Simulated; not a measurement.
CdSiP2 (chalcopyrite)

```
CELL_PARAMETERS angstrom
     -2.86195     2.86195     5.29123
      2.86195    -2.86195     5.29123
      2.86195     2.86195    -5.29123
ATOMIC_POSITIONS crystal
  Cd 0.75000 0.25000 0.50000
  Cd 0.00000 0.00000 0.00000
  Si 0.25000 0.75000 0.50000
  Si 0.50000 0.50000 0.00000
  P  0.17057 0.12500 0.54557
  P  0.57943 0.62500 0.45443
  P  0.37500 0.82943 0.95443
  P  0.87500 0.42057 0.04557
```

The slice is a (001) plane (indices of the conventional cell) through the point (0.579, 0.625, 0.454) (fractional), spanned by u = [101] and v = [011] in vectors of this cell: u (5.72 Å) and v (5.72 Å, at 90° to u). It covers one period; positions are fractions (u, v).

All values below come from PBE (plane waves to 420 eV, PAW, scalar-relativistic). k mesh 8×8×8. Inside the PAW spheres the values are not all-electron values, and peaks at nuclei hang on which shells count as valence. CdSiP2 was relaxed with its symmetry unable to fall. Relaxed CdSiP2 has the space group of a phase filed in the COD or a table of measured cells, and wasn't matched to it further.

Q: Sketch the density of the highest valence band (whole band, smooth part) on this plane as a map.

A: 
```
|12454321000000000000000011245532|
|56765421000000000000000011245665|
|99975421100000000000000001235678|
|99975321100000000000000001234679|
|88764321100000000000000001123567|
|55543221110000000000000000112345|
|33332211110011111111110000011223|
|22221111111111112222211100001112|
|11111111001111223333322110000011|
|00000000001112234555543211000000|
|00000000000112346788764321000000|
|00000000000112457999976432100000|
|00000000000112467999876532100000|
|00000000000012456665566532110000|
|00000000000012345321235532110000|
|00000000000012344200024432110000|
|00000000000012345321235532110000|
|00000000000012456665566532110000|
|00000000000112467999876532100000|
|00000000000112457999976432100000|
|00000000000112346788764321000000|
|00000000001112234555543211000000|
|11111111001111223333322110000011|
|22221111111111112222211100001112|
|33332211110011111111110000011223|
|55543221110000000000000000112345|
|88764321100000000000000001123567|
|99975321100000000000000001234679|
|99975421100000000000000001235678|
|56765421000000000000000011245665|
|12454321000000000000000011245532|
|00244321000000000000000011244420|
```
Scale: ten equal steps from 0.000 (start of '0') to 0.066 (end of '9'), in the order '0123456789'. Values: density of the highest valence band (whole band, smooth part) in e/Å³. The map has 32 points along u (one character each, u = 0 at the left) and 32 along v (v = 0 in the bottom row).
